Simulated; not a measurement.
Ce3Pb:
```xyz
4
Lattice="4.9273 0.0000 0.0000 0.0000 4.9273 0.0000 0.0000 0.0000 4.9273" Properties=species:S:1:pos:R:3 pbc="T T T"
Ce     0.0000     2.4636     2.4636
Ce     2.4636     0.0000     2.4636
Ce     2.4636     2.4636     0.0000
Pb     0.0000     0.0000     0.0000
```
The run started spin-polarised and ended ferromagnetic.

Relaxed with r²SCAN. Special points in fractions of this cell's reciprocal vectors: Γ (0.000, 0.000, 0.000); X (0.000, 0.500, 0.000); M (0.500, 0.500, 0.000); R (0.500, 0.500, 0.500).

List the band energies nearest the Fermi level at these points for r²SCAN (plane waves, PAW).

In eV from the Fermi level; about four levels below and three above (degenerate sets whole), none deeper than 8.9 eV; points with the same levels are listed once.

```csv
k,below,above
Γ ↑,-0.48 -0.48 -0.48 -0.34,0.10 0.10 0.10
X ↑,-0.39 -0.24 -0.07 -0.07,0.16 0.16 0.45
M ↑,-0.38 -0.38 -0.35 -0.18 -0.13,0.31 0.31 0.32
R ↑,-1.00 -1.00 -1.00 -0.33 -0.33 -0.33,0.32 0.32 0.32
Γ ↓,-0.36 -0.36 -0.36 -0.29 -0.29 -0.29,1.23 1.36 1.36 1.36
X ↓,-1.59 -1.59 -1.26 -0.01,0.75 1.00 1.17
M ↓,-8.62 -2.40 -2.19 -2.19,0.10 0.38 0.38
R ↓,-0.83 -0.83 -0.83 -0.46 -0.46 -0.46,0.74 1.29 1.29
```

Space group Pm-3m (Cu3Au type). The workflow started from a Materials Project entry (that database holds measured and hypothetical structures alike); the Crystallography Open Database copy checked does not list it. Its standing as an ambient phase is unchecked. The r²SCAN relaxation kept the symmetry of its start; its stability against distortions is not shown here. Spin order of the final state: ferromagnetic, chosen from 2 collinear starts compared on coarse meshes (ties went to the first, and starts can fall back to one state), not a proven ground state. Caveat: open 4f shells can settle in a state that is not the lowest. Other orbital occupations within this spin state were not tried. No Hubbard U is applied. Scalar-relativistic: spin–orbit coupling is off unless named, which matters more the heavier the elements.

Potentials: the later of the program's two PAW sets.
